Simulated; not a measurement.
# TlCl with hydrogen replacing Cl: gradients before and after relaxing the atoms

Start: a supercell of TlCl (CsCl type, Pm-3m) built from a COD entry (the entry's cell lengths or inner coordinates differ somewhat from later room-temperature determinations), with all atoms left at the host's positions.

Space group Fm-3m (No. 225); a = 15.3360 Å.

```csv
site,Wyckoff,site symmetry,x,y,z
Tl1,32f,.3m,0.3750,0.8750,0.8750
Tl6,32f,.3m,0.6250,0.1250,0.3750
H,4b,m-3m,0.5000,0.0000,0.0000
Cl18,24d,m.mm,0.5000,0.2500,0.2500
Cl21,8c,-43m,0.7500,0.2500,0.2500
Cl24,24e,4m.m,0.7500,0.5000,0.5000
Cl28,4a,m-3m,0.0000,0.5000,0.5000
```

One atom of each set is listed; the run and its k-mesh use a cell of 32 atoms with edges of 10.84, 10.84, 10.84 Å.

Level of theory: DFT, PBE, plane waves and PAW, scalar-relativistic, 420 eV cutoff, Γ-centred 2×2×2 k-points, Fermi–Dirac smearing 0.01 eV.

The largest force at the start is 0.19 eV/Å. Relaxing the ions at fixed cell moves them by 0.119 Å at most (atom 2, Tl) and 0.063 Å rms.

```json
{"site": "Tl1", "moved (Å)": "0.119", "first shell before": "7 Cl at 3.32 Å; also 1 H at 3.32 Å", "first shell after": "7 Cl at 3.26–3.44 Å; also 1 H at 3.20 Å, 3 Tl at 3.70 Å", "V_zz before (10²¹ V/m²)": "-0.63", "η before": "0.00"}
{"site": "Tl6", "moved (Å)": "0.036", "first shell before": "8 Cl at 3.32 Å", "first shell after": "8 Cl at 3.28–3.36 Å", "V_zz before (10²¹ V/m²)": "-0.18", "η before": "0.00"}
{"site": "H", "moved (Å)": "0.000", "first shell before": "8 Tl at 3.32 Å", "first shell after": "8 Tl at 3.20 Å", "V_zz before (10²¹ V/m²)": "0.00", "η before": "–"}
{"site": "Cl18", "moved (Å)": "0.000", "first shell before": "8 Tl at 3.32 Å", "first shell after": "8 Tl at 3.31–3.36 Å", "V_zz before (10²¹ V/m²)": "0.18", "η before": "0.30"}
{"site": "Cl24", "moved (Å)": "0.031", "first shell before": "8 Tl at 3.32 Å", "first shell after": "8 Tl at 3.26–3.35 Å", "V_zz before (10²¹ V/m²)": "0.14", "η before": "0.00"}
```

Question: How do the gradients change?

Answer: 

| site | V_zz after | η after | change of V_zz |
| --- | --- | --- | --- |
| Tl1 | 0.75 | 0.00 | +1.38 |
| Tl6 | -1.12 | 0.00 | -0.94 |
| H | 0.00 | – | 0.00 |
| Cl18 | -0.13 | 0.20 | -0.31 |
| Cl24 | 0.50 | 0.00 | +0.36 |

The largest change of V_zz is on Tl1, from -0.63 to 0.75. Small gradients that grow severalfold: Tl6 (-0.18 to -1.12). V_zz changes sign on Tl1 (same axis), Cl18 (same axis). Other sites without a gradient aren't listed.

The defect repeats with the cell of 32 atoms, so it feels its images: sites between two images don't show the values beside a lone defect, and zeros or small values of η there can come from the images' arrangement. Spin–orbit coupling is left out, which by the program's warning shifts gradients at and beside heavy atoms such as Tl by some per cent, and by up to a factor of two.
Before: The neighbours have not yet relaxed around the defect (largest force 0.19 eV/Å), so a real crystal will differ.
After: The relaxation keeps the site symmetry m-3m of the start, so the impurity can't leave its site; a start off the site could end lower.

Run times: of two timed runs behind this (inputs of 32 atoms), the shorter took 17 s of wall time and the longer 40 s, on one thread of AMD EPYC 9R45 (Zen 5). Launch command: `dft run input.yaml --threads 1 --pin off --max-ram 3072MiB --backend cpu --events-out ev --progress --plain --runs-dir out`. The machines were shared, and the program was a development build.
